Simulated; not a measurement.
**Trial structures of RbLaS2**

RbLaS2 was placed in 6 structures, taken from a database of computed structures, borrowed from other compounds or built from prototypes, and relaxed with PBEsol and then r2SCAN+rVV10, symmetry kept. Energies are static, from a final single point; gaps are the least over its mesh and special points. Computed values for non-magnetic cells; some structures come from databases, others from prototypes and may be hypothetical.

```json
{"start": "CaCeN2 type (No. 123)", "ends in": "P4/mmm", "volume (Å³/atom)": "28.70", "energy, r2SCAN+rVV10 (meV/atom)": "326", "gap, r2SCAN+rVV10 (eV)": "0.70", "shaken (PBEsol)": "falls 31 meV"}
{"start": "database cell R-3m (4 atoms)", "ends in": "R-3m", "volume (Å³/atom)": "30.35", "energy, r2SCAN+rVV10 (meV/atom)": "0", "gap, r2SCAN+rVV10 (eV)": "2.92", "shaken (PBEsol)": "returns (8 atoms)"}
{"start": "GaCuS2 type (No. 122)", "ends in": "I-42d", "volume (Å³/atom)": "34.98", "energy, r2SCAN+rVV10 (meV/atom)": "291", "gap, r2SCAN+rVV10 (eV)": "3.04", "shaken (PBEsol)": "falls 129 meV"}
{"start": "LiScO2 type (No. 141)", "ends in": "I4_1/amd", "volume (Å³/atom)": "29.63", "energy, r2SCAN+rVV10 (meV/atom)": "139", "gap, r2SCAN+rVV10 (eV)": "2.41", "shaken (PBEsol)": "returns (8 atoms)"}
{"start": "InAgSe2 type (No. 160)", "ends in": "R3m", "volume (Å³/atom)": "40.60", "energy, r2SCAN+rVV10 (meV/atom)": "457", "gap, r2SCAN+rVV10 (eV)": "2.54", "shaken (PBEsol)": "falls 402 meV"}
{"start": "MgZrN2 type (No. 141)", "ends in": "I4_1/amd", "volume (Å³/atom)": "29.63", "energy, r2SCAN+rVV10 (meV/atom)": "139", "gap, r2SCAN+rVV10 (eV)": "2.41", "shaken (PBEsol)": "returns (8 atoms)"}
```
Energies count from the lowest cell; the last column tells what a randomly displaced small cell does when relaxed without symmetry, which tests only the distortions that fit it.

Of the symmetric cells the lowest is the one started from database cell R-3m (4 atoms), which ends in R-3m (No. 166), 139 meV an atom below the next (MgZrN2 type (No. 141)). With PBEsol some shaken cells land within 15 meV an atom of the lowest symmetric one. Other structures, not tried here, could lie lower.

The start from LiScO2 type (No. 141) relaxes into the same structure as MgZrN2 type (No. 141). The falls are PBEsol's, in meV an atom on the shaken cell's own mesh; a cell that falls isn't a minimum, and its place in the table may change once it distorts.

The cells in order of energy (the first three):
- database cell R-3m (4 atoms): R-3m, 30.35 Å³ an atom. Around Rb lie 6 S at 3.36 Å; around La lie 6 S at 2.91 Å; around S lie 3 La at 2.91 Å and 3 Rb at 3.36 Å.
- MgZrN2 type (No. 141): I4_1/amd, 29.63 Å³ an atom. Rb has 6 S at 3.08–3.49 Å; La has 6 S at 2.83–3.08 Å; S has 3 La at 2.83–3.08 Å and 3 Rb at 3.08–3.49 Å.
- GaCuS2 type (No. 122): I-42d, 34.98 Å³ an atom. Around Rb lie 4 S at 3.27 Å; around La lie 4 S at 2.75 Å; around S lie 2 La at 2.75 Å and 2 Rb at 3.27 Å.

The lowest symmetric cell:
```yaml
crystal:
  lattice:
    - [2.14791, 1.24009, 7.59630]
    - [-2.14791, 1.24009, 7.59630]
    - [0.00000, -2.48019, 7.59630]
  atoms:
    - { symbol: Rb, position: [0.00000, 0.00000, 0.00000] }
    - { symbol: La, position: [0.50000, 0.50000, 0.50000] }
    - { symbol: S, position: [0.76632, 0.76632, 0.76632] }
    - { symbol: S, position: [0.23368, 0.23368, 0.23368] }
```

Spin-orbit coupling is left out.

Wall times with 4 to 8 atoms in the input: r2SCAN+rVV10 single point (6 runs), 18 to 40 s each; PBEsol relaxation (12 runs), 11 s to 5.2 min each; r2SCAN+rVV10 relaxation (6 runs), 56 to 97 s each. They ran on 2 to 4 threads of various Arm Neoverse and Intel Xeon processors. Launch command of the longest: `dft run input.yaml --threads 2 --pin off --max-ram 2211MiB --backend cpu --events-out ev --progress --plain --runs-dir out`. This isn't a like-for-like benchmark. The hosts were shared, and the program was a development build.
